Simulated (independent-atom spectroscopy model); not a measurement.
## X-ray fluorescence of PPd₃

Material: PPd₃, density 10.128 g/cm³ (from a cell in the Crystallography Open Database). Calculated with the Sherman equation for a thick sample under monochromatic light: primary fluorescence only, ideal detector. Only a fixed set of main lines is modelled (Kα, Kβ; from Sc Lℓ, Lη, Lα, Lβ1-4,6,15, Lγ1-3; from Gd Mα and Mβ, which are rough), and Siegbahn partners within 80 eV are merged at their weighted mean. Lines under 1 keV or 0.3 % are left out.

Conditions: 59.54 keV photons, incidence 45°, take-off 45° from the surface.

```tsv
energy (keV)	assignment	relative intensity	depth (μm)
21.020	Pd Kα2	52.1	37
21.177	Pd Kα1	100.0	37
23.809	Pd Kβ1,3	33.7	46
24.299	Pd Kβ2	5.9	48
```

The depth is the 1/e sampling depth of each line in this geometry.

No peak is listed for P: its lines are not excited, lie outside the range or fall under the cut.
